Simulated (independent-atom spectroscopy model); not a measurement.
**Simulated characterisation of Ca₂RuN₃**

Density 4.154 g/cm³ (from a DFT-relaxed cell); formula mass 223 g/mol; mass fractions Ca 35.9 %, Ru 45.3 %, N 18.8 %.

**Photoelectron survey.** Simulated without chemical shifts from Dirac-Slater cross sections, dipole angular factors and TPP-2M paths; analyser transmission is flat. The TPP-2M gap parameter is set to 0, which shortens the paths if the solid is an insulator. Listed are full shells bound by more than 14 eV, with kinetic energy above 150 eV and area above 1 % of the strongest (a doublet is listed only if both partners pass the cuts on binding and kinetic energy, and then whole if its stronger partner passes 1 %); Auger lines and the 2s levels of N, O and F are left out, and shallow levels are bands in real solids.

Conditions: photon energy 1253.6 eV, 54.7° between source and analyser.

| binding energy (eV) | assignment | relative intensity |
| --- | --- | --- |
| 25.4 | Ca 3p | 16.2 |
| 43.2 | Ru 4p3/2 | 14.5 |
| 44.3 | Ca 3s | 9.8 |
| 46.3 | Ru 4p1/2 | 7.4 |
| 75.0 | Ru 4s | 6.8 |
| 280.0 | Ru 3d5/2 | 100.0 |
| 284.2 | Ru 3d3/2 | 68.6 |
| 346.2 | Ca 2p3/2 | 85.9 |
| 349.7 | Ca 2p1/2 | 43.9 |
| 401.6 | N 1s | 65.7 |
| 438.4 | Ca 2s | 53.5 |
| 461.5 | Ru 3p3/2 | 67.0 |
| 483.3 | Ru 3p1/2 | 32.7 |
| 586.1 | Ru 3s | 21.9 |

**Photon attenuation.** Computed as the mass-weighted sum of elemental attenuation coefficients from the Elam tables.

```csv
hν (keV),μ/ρ (cm²/g),half-value layer (mm),photo (%),coherent (%),incoherent (%)
4.52,648.7,0.00257,99.6,0.4,0.0
16.6,19.42,0.0859,95.3,4.2,0.6
20,11.59,0.144,93.5,5.4,1.0
30,15.74,0.106,96.9,2.2,0.8
43.1,5.945,0.281,94.3,3.4,2.3
50,3.989,0.418,92.6,4.0,3.4
100,0.6788,2.46,73.6,7.1,19.3
140.5,0.3329,5.01,55.3,7.8,36.9
150,0.2959,5.64,51.3,7.8,40.9
661.7,0.07622,21.9,3.4,1.7,94.8
```
